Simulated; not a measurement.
Nb2AlB2 (P-6m2), relaxed with PBE (plane waves, PAW): a = 3.117 Å, b = 3.117 Å, c = 7.597 Å, α = 90.00°, β = 90.00°, γ = 120.00°.

| Item | Result |
|---|---|
| ΔH_f (eV/atom) | -0.64 |
| B₀ by P(V) fit (GPa) | 182 |

Task: The same phase is relaxed and computed with r²SCAN in the same code. What are the cell and these values now?

Result: a = 3.1069 Å, b = 3.1069 Å, c = 7.5844 Å, α = 90.00°, β = 90.00°, γ = 120.00°.

* **ΔH_f (eV/atom)**: -0.67
* **B₀ by P(V) fit (GPa)**: 190

Typed or built starts, not in the databases checked: Nb2AlB2, P-6m2 (Nb on 2h, Al on 1a, B on 1b, B on 1f). All cells were relaxed under the symmetry of their starts (and spin orders); stability against distortions was not tested throughout. Named crystals with no word on spin ran without spin polarisation. Spin–orbit coupling is left out wherever it is not named.

Potentials: the earlier of the program's two PAW sets. The files were generated under PBE; for other functionals the program regenerates the frozen cores, and for LDA and PBEsol the local potential too.

The program is a plane-wave DFT code.

Formation energies count from the lowest solids of the elements computed at the same level, not from gases.
